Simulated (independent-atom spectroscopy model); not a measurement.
**Y₂Mn₂O₇: microprobe k-ratios**

Material: Y₂Mn₂O₇, density 5.47 g/cm³ (from a DFT-relaxed cell). k-ratios are calculated against notional pure-element standards by Monte Carlo with 8000 tracks; absorption is included, secondary fluorescence is not, and H to Be give no line. Absorption of lines under 1 keV comes from tables that are poor there, so their k-ratios are uncertain by tens of per cent; lines near an edge of the matrix are ill-defined too.

Beam 20 keV at normal incidence, take-off angle 52.5°.

```tsv
line	mass share (%)	k-ratio	k / mass fraction	escaping fraction	mean depth (nm)
Y Lα	44.5	0.378	0.85	0.71	520
Mn Kα	27.5	0.257	0.93	0.95	440
O Kα	28.0	0.0912	0.33	0.16	570
```

Run: 0.99 s of CPU time on 1 thread of Intel(R) Xeon(R) Processor @ 2.60GHz (shared host), peak memory 0.87 GiB. The time includes the standards where they had not yet been cached.
